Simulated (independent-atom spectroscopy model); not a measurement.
Calculated: angle-resolved photoelectron peak ratio of a uniform film on a substrate, with effective attenuation lengths from TPP-2M inelastic mean free paths (nominal band gaps) corrected for elastic scattering by the single-scattering albedo, Dirac-Hartree-Slater cross sections, magic-angle geometry in the dipole approximation. Angles are from the surface normal. Film TaN (13.19 g/cm³) on Si (2.33 g/cm³), photon energy 1253.6 eV, peaks Ta 4d5/2 (film) and Si 2s (substrate).

Attenuation lengths: 1.22 nm for the film peak in the film, 1.29 nm for the substrate peak in the film and 2.33 nm in the substrate.

**Question.** The model is R = R∞·[1 − exp(−d/(L_f cos θ))]/exp(−d/(L_s cos θ)), with L_f and L_s the lengths of the film and substrate peaks in the film, and R∞ = 3.838 the ratio of the two bulk signals. How thick is the film?

| emission angle (°) | film/substrate ratio |
| --- | --- |
| 0 | 2.52 |
| 10 | 2.57 |
| 20 | 2.72 |
| 30 | 3.02 |
| 40 | 3.55 |
| 45 | 3.96 |
| 50 | 4.52 |
| 55 | 5.32 |

**Answer.** d = 0.63 nm. At normal emission 1 − exp(−d/L_f) = 0.403 and exp(−d/L_s) = 0.614, which gives R ≈ 2.52.
